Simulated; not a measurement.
CHCl3 on a (100) slab of TiC (Fm-3m (No. 225)), 4 planes, outer planes TiC (top) and TiC (bottom), 1 a cell of 36.8 Å², relaxed and still whole (its atoms last):

```
CELL_PARAMETERS angstrom
6.06863 0.00000 0.00000
0.00000 6.06863 0.00000
0.00000 0.00000 26.86195
ATOMIC_POSITIONS crystal
Ti 0.25000 0.25000 0.29782
Ti 0.25000 0.75000 0.29782
Ti 0.75000 0.25000 0.29782
Ti 0.75000 0.75000 0.29782
C 0.50000 0.50000 0.29782
C 0.50000 0.00000 0.29782
C 0.00000 0.50000 0.29782
C 0.00000 0.00000 0.29782
Ti 0.50000 0.50000 0.37769
Ti 0.50000 0.00000 0.37769
Ti 0.00000 0.50000 0.37769
Ti 0.00000 0.00000 0.37769
C 0.75000 0.75000 0.37769
C 0.75000 0.25000 0.37769
C 0.25000 0.75000 0.37769
C 0.25000 0.25000 0.37769
Ti 0.74949 0.75052 0.45688
Ti 0.74972 0.24967 0.45692
Ti 0.25011 0.75027 0.45692
Ti 0.25034 0.24944 0.45686
C 0.99979 0.99984 0.45747
C 0.99968 0.50017 0.45732
C 0.50009 0.99979 0.45734
C 0.50008 0.50004 0.45744
Ti 0.00055 0.00038 0.53497
Ti 0.99985 0.50002 0.53442
Ti 0.49974 0.99997 0.53550
Ti 0.49945 0.49918 0.53477
C 0.24960 0.25032 0.53876
C 0.24897 0.74889 0.53890
C 0.75048 0.25074 0.53902
C 0.75027 0.74942 0.54012
Cl 0.39105 0.42742 0.65829
C 0.32968 0.14594 0.66947
Cl 0.05231 0.08069 0.65450
Cl 0.51926 0.96733 0.63760
H 0.35178 0.11528 0.70917
```

These are results of an electronic-structure code, DFT PBE+D3(BJ), scalar-relativistic, plane waves, PAW, not measurements. Settings: cutoff 420 eV, Γ-centred mesh 3×3×1 on the computed 37-atom cell, Gaussian smearing of 0.10 eV; no spin polarisation. A dipole correction removes the field between periodic images along c.

It binds with 0.77 eV a molecule against the clean slab and the free molecule (no zero-point or thermal terms); its shortest contact is Cl–Ti 2.75 Å. Take first-order desorption with no barrier to adsorption, no reaction on the face and an assumed prefactor of 10^13 s⁻¹.

Q: How long does a molecule stay at 400 K?

A: τ = ν⁻¹·exp(E/k_BT) with k_BT = 0.0345 eV: E/k_BT = 22.3, so τ ≈ 5×10^-4 s. At about one hit a site a second (10⁻⁶ mbar) the coverage is near τ × 1 s⁻¹, so a layer needs roughly 2×10^-3 mbar.

Q: Where does its peak lie in a desorption experiment heated at 2 K/s?

A: The peak obeys E/(k_B·T_p²) = (ν/β)·exp(−E/k_BT_p). Solving gives T_p ≈ 284 K (E/k_BT_p = 31.4). An error of 0.1 eV in E moves it by about 37 K, and larger molecules have larger prefactors, which lowers it.

Q: Is this physisorption or chemisorption?

A: The tightest contact, Cl–Ti 2.75 Å, is 1.05 times the sum of covalent radii, and deformation and lateral interaction add up to -0.07 eV. This is chemisorption.

The molecule may also break up before it leaves, which wasn't tried.

Wall time of the runs, where recorded: PBE+D3(BJ) cell relaxation (2 atoms), 3.3 s; PBE+D3(BJ) single point (3 runs, 5 to 37 atoms), 4.3 to 61 s each; PBE+D3(BJ) relaxation (4 runs, 5 to 37 atoms), 18 s to 31 min each. They ran on 4 threads of various Arm Neoverse and Intel Xeon processors. Launch command of the longest: `dft run input.yaml --threads 4 --pin off --max-ram 10240MiB --backend cpu --events-out ev --progress --plain --runs-dir out`. The times give a sense of scale, and aren't a controlled comparison. The hosts were shared, and the program was a development build.
